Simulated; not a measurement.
BP (zinc blende, space group No. 216) under volume change, plane-wave PAW PBE, scaled uniformly.

```csv
V (Å³/atom),E − E(relaxed) (meV/atom),P (GPa),gap on the k-mesh (eV)
10.705,55.9,18.24,1.12
11.058,[?],[?],[?]
11.410,5.6,5.21,1.21
11.763,0.0,-0.01,1.25
12.116,5.1,-4.53,1.29
12.469,[?],[?],[?]
12.822,42.0,-11.83,1.36
```

### Question
Some entries are withheld; supply them.

### Answer

- 12.469, E − E(relaxed) (meV/atom): 19.5
- 12.469, P (GPa): -8.45
- 12.469, gap on the k-mesh (eV): 1.33
- 11.058, E − E(relaxed) (meV/atom): 23.6
- 11.058, P (GPa): 11.25
- 11.058, gap on the k-mesh (eV): 1.17

### Question
What does a third-order Birch–Murnaghan fit give for V₀, B₀ and B′?

### Answer
V₀ = 11.76 Å³/atom, B₀ = 162 GPa, B′ = 3.8.

### Question
How does the gap respond to pressure near equilibrium?

### Answer
dE_g/d ln V ≈ 1.3 eV, so dE_g/dP = −(dE_g/d ln V)/B₀ ≈ -8.3 meV/GPa (for the gap sampled on this mesh).

Space group F-43m (zinc blende). The PBE relaxation kept the symmetry of its start.

Potentials: the later of the program's two PAW sets.
